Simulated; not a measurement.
LaThN2

The computed numbers are results of PBEsol, scalar-relativistic (no spin polarisation) in a plane-wave PAW code at 420 eV, Γ-centred 10×10×10 mesh, 0.05 eV Gaussian smearing; PAW files: the program's generated set soft_2.

Space group R-3m:H (No. 166). a = 3.666 Å, b = 3.666 Å, c = 17.979 Å, α = 90.00°, β = 90.00°, γ = 120.00°
| atom | site | symmetry | x | y | z |
| --- | --- | --- | --- | --- | --- |
| La | 3a | -3m | 0.0000 | 0.0000 | 0.0000 |
| N | 6c | 3m | 0.0000 | 0.0000 | 0.7579 |
| Th | 3b | -3m | 0.6667 | 0.3333 | 0.8333 |

The chain of runs began from a structure of the Materials Project database, expanded in volume; all values here are this work's own. Such entries can be computed or ordered models and not known phases.

Problem. Which orbitals carry the states at the Fermi level, and how many states are there?

Solution. Within 0.1 eV of it: La 5d 47 %, Th 6d 21 %, Th 5f 15 % (shares among the projected shells; no valence p shell of La is among them; no valence p shell of Th is among them). The density of states at the Fermi level is about 1.3 states/eV per cell, averaged over 0.3 eV.

Density of states (tetrahedra, averaged over 0.4 eV; states/eV per cell of 4 atoms; energy in eV from the Fermi level; projections on Löwdin-orthogonalised atomic orbitals, summed over sites):

```tsv
E	total	La 4f	Th 5f	N 2p	La 5d	Th 6d
-4.85	0.2	0.0	0.0	0.1	0.0	0.0
-4.45	1.0	0.0	0.0	0.5	0.1	0.2
-4.05	3.0	0.0	0.1	1.6	0.3	0.5
-3.65	3.3	0.0	0.1	2.0	0.3	0.6
-3.25	5.3	0.1	0.1	3.3	0.5	1.0
-2.85	3.3	0.0	0.1	2.1	0.3	0.4
-2.45	4.5	0.1	0.3	2.9	0.5	0.5
-2.05	5.7	0.1	0.4	3.7	0.5	0.5
-1.65	2.7	0.0	0.1	1.8	0.3	0.2
-1.25	1.2	0.0	0.0	0.7	0.1	0.1
-0.85	0.7	0.0	0.0	0.2	0.3	0.1
-0.45	0.9	0.0	0.1	0.1	0.4	0.2
-0.05	1.3	0.1	0.2	0.1	0.6	0.3
0.35	1.5	0.1	0.3	0.1	0.6	0.3
0.75	1.8	0.3	0.3	0.1	0.6	0.4
1.15	2.0	0.4	0.4	0.2	0.5	0.4
1.55	1.9	0.4	0.5	0.1	0.5	0.3
1.95	3.2	1.0	0.8	0.1	0.6	0.5
2.35	8.2	4.5	2.1	0.1	0.7	0.6
2.75	14.4	9.4	3.8	0.2	0.3	0.3
3.15	19.1	12.8	4.7	0.2	0.6	0.4
3.55	10.3	2.5	6.6	0.3	0.4	0.4
3.95	5.5	1.0	3.1	0.3	0.4	0.5
```

The calculation's cell holds 33 valence electrons, an odd number. Without magnetic order each band takes two, so one stays part-filled and the crystal must be a metal. (Only strong correlation, outside this picture, could make a Mott insulator of it.) A formal count (La³⁺, N³⁻, Th⁴⁺) leaves 1 electron a formula unit beyond the anions' closed shells. It goes into the bands above the anion p states, which fits the metal found.

Scalar-relativistic only: spin–orbit splittings of the heavy atoms' levels are missing. Spin polarisation wasn't tried.

Cost: the PBEsol single point behind this (4 atoms in its input) needed 16 s (wall time) on 4 threads (processor not recorded). Launch command: `dft run input.yaml --threads 4 --pin off --max-ram 4096MiB --backend cpu --events-out ev --progress --plain --runs-dir out`. The program was a development build.
